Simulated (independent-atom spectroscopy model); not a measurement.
Calculated: angle-resolved photoelectron peak ratio of a uniform film on a substrate, with effective attenuation lengths from TPP-2M inelastic mean free paths (nominal band gaps) corrected for elastic scattering by the single-scattering albedo, Dirac-Hartree-Slater cross sections, magic-angle geometry in the dipole approximation. Angles are from the surface normal. Film CdTe (5.85 g/cm³) on SrTiO₃ (5.12 g/cm³), photon energy 5414.7 eV, peaks Te 2p3/2 (film) and Ti 1s (substrate).

Attenuation lengths: 1.74 nm for the film peak in the film, 0.889 nm for the substrate peak in the film and 0.856 nm in the substrate.

Question: The model is R = R∞·[1 − exp(−d/(L_f cos θ))]/exp(−d/(L_s cos θ)), with L_f and L_s the lengths of the film and substrate peaks in the film, and R∞ = 2.904 the ratio of the two bulk signals. How thick is the film?

```tsv
emission angle (°)	film/substrate ratio
0	0.813
10	0.830
20	0.883
30	0.985
40	1.17
45	1.31
50	1.50
55	1.78
```

Answer: d = 0.36 nm. At normal emission 1 − exp(−d/L_f) = 0.187 and exp(−d/L_s) = 0.667, which gives R ≈ 0.813.
